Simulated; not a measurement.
A starting guess for BiB:

```yaml
crystal:
  lattice:
    - [1.87323, 1.08151, 3.20601]
    - [-1.87323, 1.08151, 3.20601]
    - [0.00000, -2.16301, 3.20601]
  atoms:
    - { symbol: B, position: [0.23760, 0.23760, 0.23760] }
    - { symbol: Bi, position: [0.76240, 0.76240, 0.76240] }
```

Q: What pressure and largest force component does PBE (plane waves, PAW) find here?

A: -2.8 GPa and 0.17 eV/Å.

Q: Cell and atoms are relaxed under the start's symmetry. What changes?

A: The volume shrinks by 5.9 % and the energy changes by -30 meV/atom; space group Fm-3m (from R3m). Structure at the end of this first relaxation, on a coarse k-mesh:
```yaml
crystal:
  lattice:
    - [1.86477, 1.07662, 3.04518]
    - [-1.86477, 1.07662, 3.04518]
    - [0.00000, -2.15325, 3.04518]
  atoms:
    - { symbol: B, position: [0.25006, 0.25006, 0.25006] }
    - { symbol: Bi, position: [0.74994, 0.74994, 0.74994] }
```

A made-up cell: these elements were put on the sites of a structure type; neither database checked (COD, Materials Project) lists it. Its standing as an ambient phase is unchecked. The PBE relaxation kept the symmetry of its start; its stability against distortions is not shown here. Spin–orbit coupling is left out wherever it is not named.

Potentials: the later of the program's two PAW sets.
